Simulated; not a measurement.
BAsO4 in space group I-4 (No. 82; As on 2a, B on 2c, O on 8g) at seven volumes, plane-wave PAW PBE, shape and atoms relaxed at each. One row is withheld.

| V (Å³/atom) | P (GPa) | gap on the k-mesh (eV) |
|---|---|---|
| 10.899 | 5.55 | 4.60 |
| 11.258 | 3.49 | 4.56 |
| 11.617 | 1.65 | 4.51 |
| 11.977 | 0.00 | 4.47 |
| 12.336 | -1.44 | 4.41 |
| 12.695 | -2.76 | 4.35 |
| 13.055 | ? | ? |

Fit the shown pressures and predict the withheld one.

P = (3/2)B₀(x^(7/2) − x^(5/2))[1 + (3/4)(B′ − 4)(x − 1)] with x = (V₀/V)^(2/3). Least squares on the six rows gives V₀ = 11.979 Å³/atom, B₀ = 51.6 GPa, B′ = 2.83. At V = 13.055, x = 0.9443 and P = -3.92 GPa. The run itself gave -3.96 GPa.

Do the same for the gap.

A parabola in y = ln(V/V₀) gives E_g = 4.46 + (-1.8)y + (-3)y² eV; at y = 0.0860 that is 4.29 eV. The run gave 4.28 eV.

The workflow started from an entry of the Crystallography Open Database (COD), which files this formula under 2 space groups. Its standing as an ambient phase is unchecked. The cell was relaxed with PBE under the symmetry of its start; whether a distortion lowers the energy is not shown. Spin–orbit coupling is left out wherever it is not named.

Potentials: the later of the program's two PAW sets.
